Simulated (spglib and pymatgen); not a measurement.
**ZrO₂: a form to analyse**

Space group Pbca (No. 61); a = 5.098 Å, b = 10.093 Å, c = 5.271 Å, α = 90.00°, β = 90.00°, γ = 90.00°

| atom | site | symmetry | x | y | z |
|---|---|---|---|---|---|
| Zr | 8c | 1 | 0.2530 | 0.1156 | 0.0341 |
| O | 8c | 1 | 0.1278 | 0.2101 | 0.3747 |
| O | 8c | 1 | 0.4975 | 0.4776 | 0.2388 |

Q: Treat the ions as point charges Zr +4, O -2: what are the Madelung potentials and the lattice sum per formula unit?

A: Ewald energy -131.48 eV per ZrO2 (-12686 kJ/mol). Potentials: Zr (8c) -42.42 V, O (8c at 0.128, 0.210, 0.375) 22.68 V, O (8c at 0.497, 0.478, 0.239) 23.97 V (zero of potential: the cell average). This is the point-charge term alone, without repulsion, polarisation or covalency.

The structure is the DFT-relaxed one (GGA, GGA+U or r2SCAN) of Materials Project entry mp-1190186. By spglib and pymatgen, symprec 0.01 Å.
